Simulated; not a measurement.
CsPbF3:
```
CsPbF3
1.0
    4.90596     0.00000     0.00000
    0.00000     4.90596     0.00000
    0.00000     0.00000     4.90596
Cs Pb F
1 1 3
Direct
  0.50000   0.50000   0.50000
  0.00000   0.00000   0.00000
  0.00000   0.50000   0.00000
  0.50000   0.00000   0.00000
  0.00000   0.00000   0.50000
```

Relaxed with PBE. Special points in fractions of this cell's reciprocal vectors: Γ (0.000, 0.000, 0.000); X (0.000, 0.500, 0.000); M (0.500, 0.500, 0.000); R (0.500, 0.500, 0.500).

Question: List the band energies nearest the valence-band maximum at these points for plane-wave PAW PBE.

Answer: In eV from the valence-band maximum; about four levels below and three above (degenerate sets whole), none deeper than 8.9 eV; points with the same levels are listed once.

| k | below | above |
|---|---|---|
| Γ | -3.19 -3.19 -3.19 -3.10 -3.10 -3.10 | 4.68 5.05 5.05 |
| X | -3.22 -3.22 -3.17 -3.17 -1.84 | 3.33 5.49 5.49 |
| M | -3.24 -3.24 -2.93 -0.85 | 3.84 3.84 5.78 |
| R | -2.93 -2.93 -2.93 0.00 | 2.96 2.96 2.96 |

Space group Pm-3m (cubic perovskite). The first step of the workflow began from a Materials Project structure, measured or hypothetical; the Crystallography Open Database files this formula in space group No. 221, but the cells were not matched. Whether it is the stable phase at ambient conditions was not checked. The cell was relaxed with PBE under the symmetry of its start; whether a distortion lowers the energy is not shown. Scalar-relativistic: spin–orbit coupling is off unless named, which matters more the heavier the elements.

Potentials: the later of the program's two PAW sets.
